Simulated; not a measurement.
A run. Input:

Input:
```yaml
crystal:
  lattice:
    - [2.2547908213, 0.0, 0.0]
    - [-1.1273954106, 1.9527061314, 0.0]
    - [0.0, 0.0, 3.5579501057]
  atoms:
    - { symbol: Be, position: [0.3333333333, 0.6666666667, 0.75] }
    - { symbol: Be, position: [0.6666666667, 0.3333333333, 0.25] }
kpoints:
  mp_grid: { grid: [21, 21, 12] }
  band_path:
    path:
      - [[0.0, 0.0, 0.0], [0.5, 0.0, 0.0], [0.3333333333, 0.3333333333, 0.0], [0.0, 0.0, 0.0], [0.0, 0.0, 0.5], [0.5, 0.0, 0.5], [0.3333333333, 0.3333333333, 0.5], [0.0, 0.0, 0.5]]  # Γ-M-K-Γ-A-L-H-A
      - [[0.5, 0.0, 0.5], [0.5, 0.0, 0.0]]  # L-M
      - [[0.3333333333, 0.3333333333, 0.5], [0.3333333333, 0.3333333333, 0.0]]  # H-K
    npoints: 12
basis: { xc_grid: 2 }
hamiltonian:
  xc: pbesol
  pseudopotentials: { paw: { folder: ./paw }, kind: paw }
scf:
  n_extra_bands: 8
  convergence: { dr2_threshold: 0.0000000001 }
  occupations: { method: gaussian, width: 0.1 }
checkpoint: { write: metal.run }
output:
  forces: true
  stress: true
  eigenvalues: true
  cutoff_correction: 700 eV
  dos:
    e_range: [-15.0, 12.0]
    de: 0.05
    nscf_kmesh: { grid: [31, 31, 17] }
    projected: { site_lists: { cell: [Be] } }
```

Output (shortened):

```
Pseudopotential: Be, paw, valence charge 2
Functional definition: PBEsol
Crystal: 2 atoms, lattice volume = 15.665 Å³
Basis set: ecut = 420 eV, 311 PW (Γ), exchange–correlation on 32×32×48 points (8 copies of the dense FFT grid, shifted against one another)
Bands: 10, of which v1, the nominal top of the filled ones, is band 2 counted from 1 (1 counted from 0)
Symmetry: 24 space group operations
Space group: P63/mmc (ITA 194), of the structure as read, at distance tolerance 2.5e-5 Å
k-points: 336 of 5292
SCF iter   1: F=—  HF=-180.715249 eV  |F-HF|=—  |Δ(HF+E_count)|=         —  Δρ=1.43e-2  dr2=2.32e-2  ethr=3.10e-3  ⟨swp⟩=5.0  Hψ=21063  notcnv=0  defer=533
preconditioner: auto → none
SCF iter   2: F=—  HF=-180.701187 eV  |F-HF|=—  |Δ(HF+E_count)|=   1.41e-2  Δρ=8.66e-3  dr2=8.77e-3  ethr=5.80e-4  ⟨swp⟩=1.0  Hψ=6050  notcnv=0  defer=558
SCF iter   3: F=—  HF=-180.697409 eV  |F-HF|=—  |Δ(HF+E_count)|=   3.78e-3  Δρ=4.44e-4  dr2=2.61e-5  ethr=2.19e-4  ⟨swp⟩=1.0  Hψ=2706  notcnv=0  defer=558
SCF iter   4: F=—  HF=-180.697432 eV  |F-HF|=—  |Δ(HF+E_count)|=   2.31e-5  Δρ=2.93e-5  dr2=8.79e-8  ethr=6.52e-7  ⟨swp⟩=1.0  Hψ=2708  notcnv=0  defer=558
SCF iter   5: F=—  HF=-180.697432 eV  |F-HF|=—  |Δ(HF+E_count)|=   5.14e-9  Δρ=5.66e-6  dr2=3.25e-9  ethr=2.20e-9  ⟨swp⟩=1.8  Hψ=3128  notcnv=0  defer=558
SCF iter   6: F=-180.697432 eV  HF=-180.697432 eV  |F-HF|=1.02e-12  |Δ(HF+E_count)|=   1.49e-9  Δρ=1.70e-7  dr2=3.48e-12  ethr=2.50e-12  ⟨swp⟩=6.6  Hψ=14275  notcnv=0
SCF 1 converged in 6 iterations: F = -180.697432 eV  dr2 = 3.48e-12
NSCF: frozen V_eff on 111 k-points
NSCF: frozen V_eff on 864 k-points
SCF converged after 6 iterations
Free energy (F): -180.697432 eV
Harris-Foulkes:  -180.697432 eV  (|F-HF|=1.02e-12)
Internal energy: -180.695928 eV  (E = F + TS)
E sigma→0 (E₀):  -180.696680 eV
Entropy (-TS):   -0.001504 eV (-0.752 meV/atom)
Estimated correction to a cutoff of 700 eV: -0.000229 eV
Fermi energy:    8.222735 eV
--- Per-component energies (eV) ---
  E_band       = 12.404262
  E_kinetic    = 43.000354
  E_local      = 6.430741  (includes V_loc(G=0)·N_el)
  E_nonlocal   = 7.548914
  E_hartree    = 0.077246
  E_xc         = -40.721398
  E_vxc        = -41.739628  (∫ρ·V_xc dr)
  E_paw        = -113.300295  (= ΣΔE_a)
  E_vpaw       = -2.990611  (= ΣTr[D̂ρ^β])
  E_aug_tail   = -0.000001  (compensation charges beyond the density's cutoff)
  E_ewald      = -83.750553
  E_core_change = 0.019063  (= ΣΔE_core)
  E_smearing   = -0.001504  (= −TS)
  E_closure    = 0.000000  (closes the sum)
  Σ components = -180.697432   (vs F -180.697432, Δ=0.00e0)
  [band-id]    e_kinetic+e_local+e_nonlocal+2·e_hartree+e_vxc+e_vpaw+e_augmentation_tail = 12.404262   (vs E_band 12.404262, Δ=4.02e-7)
--- Forces (eV/Å), atoms counted from 1 ---
  atom   1  Be     0.00000000     0.00000000     0.00000000
  atom   2  Be     0.00000000     0.00000000     0.00000000
  max |Σ_I F_I| component: 7.40e-17 eV/Å
--- Stress (GPa, compression-positive) ---
       -0.006779       0.000000       0.000000
        0.000000      -0.006779       0.000000
        0.000000       0.000000      -0.009018
  P = ⅓ Tr σ = -0.0075 GPa (-0.075 kbar)
--- Band table (eV; the first three rows and the last of 336) ---
  k-point 0: bands = ["-3.1993", "3.6793", "9.3028", "24.3348", "24.3348", "27.1914", "27.1914", "29.2288", "35.4355", "36.7670"]
  k-point 1: bands = ["-3.1393", "3.3224", "9.8008", "24.3900", "24.3900", "27.1726", "27.1726", "28.7436", "35.7406", "36.5176"]
  k-point 2: bands = ["-2.9591", "2.5010", "11.0438", "24.5527", "24.5527", "27.1060", "27.1060", "27.4432", "35.9803", "35.9803"]
  k-point 335: bands = ["7.0497", "7.0497", "8.5256", "8.5256", "14.5795", "14.5795", "24.5364", "24.5364", "32.4471", "32.4471"]
```

Cost: about 8 core-seconds (a rough figure) on shared cores.

Space group P6_3/mmc (hcp (Mg type)). The PBEsol relaxation kept the symmetry of its start.

Potentials: the earlier of the program's two PAW sets. The files were generated under PBE; for other functionals the program regenerates the frozen cores, and for LDA and PBEsol the local potential too.

The program is a plane-wave DFT code.
